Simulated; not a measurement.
Here is an unrelaxed guess for Ta2O3.

```xyz
5
Lattice="2.7963 0.0000 0.0000 -1.3981 2.4217 0.0000 0.0000 0.0000 6.5474" Properties=species:S:1:pos:R:3 pbc="T T T"
Ta    0.0000    1.6144    3.8121
Ta    0.0000    1.6144    5.5969
O     0.0000    0.0000    0.0000
O     0.0000    1.6144    1.9948
O     1.3981    0.8072    4.6464
```

Level of theory: DFT PBE+D3(BJ), scalar-relativistic, plane waves, PAW. Settings: cutoff 420 eV, Γ-centred mesh 6×6×4 on the computed 5-atom cell, Gaussian smearing of 0.10 eV; no spin polarisation.

The zero of energy is the elements' standard structures at the same level (O₂ as a molecule); no fitted shifts are applied.

**Question.** Estimate its pressure, forces and energy as it stands.

**Answer.** The pressure is 269.2 GPa (the mean over three directions, positive in compression), the largest force is 55.54 eV/Å, and the energy is +3.01 eV/atom against the elements. The shortest distance is 1.78 Å, so close that the PAW spheres overlap strongly and these values are rough.

**Question.** How much does it gain on relaxing, and where does it end?

**Answer.** Relaxing gains about 4.6 eV/atom (the start's value is from the coarse mesh, so the gain is rough) in 31 ionic steps and ends at −1.61 eV/atom on the finer mesh. The symmetry stays P3m1 (No. 156). The volume per atom grows by 52.3 %, from 8.9 to 13.5 Å³. The shortest distance goes from 1.78 Å (Ta–Ta) to 1.70 Å (Ta–O). The ratio c/a of the conventional cell changes by a factor of 1.22. Conventional cell: a = 3.012 Å, c = 8.597 Å. Around Ta on its first site lie 1 O at 1.70 Å, 3 O at 2.83 Å and 6 Ta at 3.01 Å; around Ta on its second site lie 6 O at 2.05–2.16 Å and 6 Ta at 3.01 Å; around O on its first site lie 3 Ta at 2.05 Å; 2 more sites not described.

The last run used a 12×12×6 mesh (in the run's order of axes) for its 5-atom cell and Gaussian smearing of 0.10 eV. These runs have no spin–orbit coupling, which can matter for Ta. The relaxation can't lower the symmetry of the start. A structure relaxed within its symmetry needn't be a true minimum.

Wall-clock times with 5 atoms in the input, where recorded: PBE+D3(BJ) single point (3 runs), 3.2 to 16 s each; PBE+D3(BJ) cell relaxation (2 runs), 82 s to 2.8 min each. They ran on one thread of Intel Xeon Platinum 8375C (Ice Lake). Launch command: `dft run input.yaml --threads 1 --pin off --max-ram 2560MiB --backend cpu --events-out ev --progress --plain --runs-dir out`. Each time covers all that its run computed. The hosts were shared with other jobs. The program was a development build.
